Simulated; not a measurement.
ZnSnP2:
```
ZnSnP2
1.0
   -2.85119     2.85119     5.71794
    2.85119    -2.85119     5.71794
    2.85119     2.85119    -5.71794
Zn Sn P
2 2 4
Direct
  0.75000   0.25000   0.50000
  0.00000   0.00000   0.00000
  0.25000   0.75000   0.50000
  0.50000   0.50000   0.00000
  0.37500   0.35279   0.47779
  0.64721   0.12500   0.02221
  0.87500   0.89721   0.52221
  0.10279   0.62500   0.97779
```

Relaxed with PBE. Special points in fractions of this cell's reciprocal vectors: Γ (0.000, 0.000, 0.000); X (0.000, 0.000, 0.500); P (0.250, 0.250, 0.250); N (0.000, 0.500, 0.000); M (0.500, 0.500, -0.500); S (0.312, 0.688, -0.312); S0 (-0.312, 0.312, 0.312); R (-0.124, 0.124, 0.500); G (0.500, 0.500, -0.124).

### Question
List the band energies nearest the valence-band maximum at these points for the unnamed program at the PBE with spin–orbit coupling level (PAW).

### Answer
In eV from the valence-band maximum; about four levels below and three above (degenerate sets whole), none deeper than 8.9 eV; points with the same levels are listed once.

```json
[
 {"k": "Γ", "below": "0.00 0.00 0.00 0.00", "above": "0.66 0.66 1.44 1.44"},
 {"k": "X", "below": "-0.79 -0.79 -0.78 -0.78", "above": "1.03 1.03 1.03 1.03"},
 {"k": "P", "below": "-1.04 -1.04 -1.02 -1.02", "above": "1.56 1.56 1.56"},
 {"k": "N", "below": "-1.43 -1.43 -0.96 -0.96", "above": "2.35 2.35 2.53 2.53"},
 {"k": "M", "below": "-1.33 -1.33 -1.33 -1.33", "above": "1.36 1.36 1.36 1.36"},
 {"k": "S", "below": "-1.11 -1.08 -0.92 -0.91", "above": "1.58 1.59 2.28 2.29"},
 {"k": "R", "below": "-1.07 -1.07 -1.03 -1.03", "above": "1.36 1.36 1.38 1.38"}
]
```

Space group I-42d (chalcopyrite). The cell was relaxed with PBE under the symmetry of its start.

Potentials: the later of the program's two PAW sets.
